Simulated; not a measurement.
Pd:
```xyz
1
Lattice="2.5654 0.0000 0.0000 0.0000 2.5654 0.0000 0.0000 0.0000 2.5654" Properties=species:S:1:pos:R:3 pbc="T T T"
Pd     0.0000     0.0000     0.0000
```

Relaxed with PBEsol. Special points in fractions of this cell's reciprocal vectors: Γ (0.000, 0.000, 0.000); X (0.000, 0.500, 0.000); M (0.500, 0.500, 0.000); R (0.500, 0.500, 0.500).

Question: List the band energies nearest the Fermi level at these points for PBEsol (plane waves, PAW).

Answer: In eV from the Fermi level; about four levels below and three above (degenerate sets whole), none deeper than 8.9 eV; … stands for higher levels left out; points with the same levels are listed once.

```json
[
 {"k": "Γ", "below": "-6.38 -4.88 -4.88", "above": "0.03 0.03 0.03 …"},
 {"k": "X", "below": "-4.37 -4.20 -1.65 -1.65", "above": "0.18 …"},
 {"k": "M", "below": "-5.11 -3.66 -1.34 -1.34", "above": "1.24 …"},
 {"k": "R", "below": "-4.17 -4.17 -4.17", "above": "1.34 1.34 …"}
]
```

Space group Pm-3m (simple cubic). A made-up cell: these elements were put on the sites of a structure type; neither database checked (COD, Materials Project) lists it. It is not the phase usual at ambient conditions (space group No. 225). Symmetry was held in the PBEsol relaxation. At this level the phase is mechanically unstable. The run is not spin-polarised. Scalar-relativistic: spin–orbit coupling is off unless named, which matters more the heavier the elements.

Potentials: the earlier of the program's two PAW sets. The files were generated under PBE; for other functionals the program regenerates the frozen cores, and for LDA and PBEsol the local potential too.
